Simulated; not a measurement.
MoS$_{2}$:
```
CELL_PARAMETERS angstrom
      1.59255     0.91946     6.49787
     -1.59255     0.91946     6.49787
      0.00000    -1.83892     6.49787
ATOMIC_POSITIONS crystal
  Mo 0.99978 0.99978 0.99978
  S  0.41275 0.41275 0.41275
  S  0.25349 0.25349 0.25349
```

Relaxed with r²SCAN. Special points in fractions of this cell's reciprocal vectors: Γ (0.000, 0.000, 0.000); T (0.500, 0.500, 0.500); H2 (0.820, 0.180, 0.500); H0 (0.500, -0.180, 0.180); L (0.500, 0.000, 0.000); S0 (0.340, -0.340, 0.000); S2 (0.660, 0.000, 0.340); F (0.500, 0.000, 0.500).

### Question
List the band energies nearest the valence-band maximum at these points for plane-wave PAW r²SCAN.

### Answer
In eV from the valence-band maximum; about four levels below and three above (degenerate sets whole), none deeper than 8.9 eV; points with the same levels are listed once.

```csv
k,below,above
Γ,-2.24 -2.24 -1.55 -0.90,2.33 2.33 2.65 2.65
T,-3.17 -2.23 -2.23 0.00,2.38 2.38 2.58 2.58
H2,-4.32 -3.65 -2.80 -0.63,1.18 2.67 3.22
L,-3.97 -2.37 -1.66 -1.29,1.80 2.26 3.78
S0,-4.33 -3.61 -2.83 -0.61,1.16 2.67 3.22
F,-3.94 -2.74 -1.75 -1.17,1.77 2.34 3.43
```

Space group R3m. The cell was relaxed with r²SCAN under the symmetry of its start. The run is not spin-polarised. A crystal of weakly bound layers computed without a dispersion correction: the cell and the soft elastic constants depend strongly on that. Scalar-relativistic: spin–orbit coupling is off unless named, which matters more the heavier the elements.

Potentials: the later of the program's two PAW sets.
